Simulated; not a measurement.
# Stress against strain in Li

```
CELL_PARAMETERS angstrom
0.00000 2.20200 2.20200
2.20200 0.00000 2.20200
2.20200 2.20200 0.00000
ATOMIC_POSITIONS crystal
Li 0.00000 0.00000 0.00000
```

The cell is COD entry 9008473, as deposited and not checked against the literature; nothing was relaxed.

Computed with an electronic-structure code, DFT, PBEsol, all-electron LAPW, scalar-relativistic.

Settings: a Γ-centred 13×13×13 k mesh, Fermi–Dirac smearing of 0.08 eV, basis error target 0.25 meV/atom, no spin polarisation.

The strain is applied along the Cartesian axes of the cell as listed (the other components stay zero). Fractional coordinates are held (clamped ions).

σ is the change of stress from the unstrained cell, whose pressure is -0.67 GPa (positive in compression); in σ tension is positive, so slopes are stress–strain coefficients at that pressure. In a metal the k mesh adds noise.

Only quantities that a quadratic follows smoothly over the whole series are listed; rougher ones are left out.

```tsv
εxx = εyy	σzz (GPa)	σxx (GPa)
-0.0300	-0.75	-0.77
-0.0200	-0.48	-0.49
-0.0100	-0.23	-0.24
0.0000	0.00	0.00
0.0200	0.41	0.42
0.0300	0.59	0.61
```

Fit the series and read off the stiffness at zero strain.

Least-squares fits y = p0 + p1 x + p2 x² to the rows give σzz (GPa): p1 = 22.3, p2 = -90; σxx (GPa): p1 = 22.9, p2 = -88. So 2 C12 = 22 GPa and C11 + C12 = 23 GPa.

One run, at εxx = εyy = 0.0100, is withheld. Predict its row.

The fits give 0.22, 0.22; the run gave 0.21, 0.22.

Time and hardware: 7 timed runs behind this took 1.7 to 2.3 s of wall time each (median 2 s), on one thread of various Arm Neoverse and Intel Xeon processors. Launch command: `dft run input.yaml --threads 1 --pin off --max-ram 3072MiB --backend cpu --events-out ev --progress --plain --runs-dir out`. The hosts were shared with other jobs. The program was a development build.
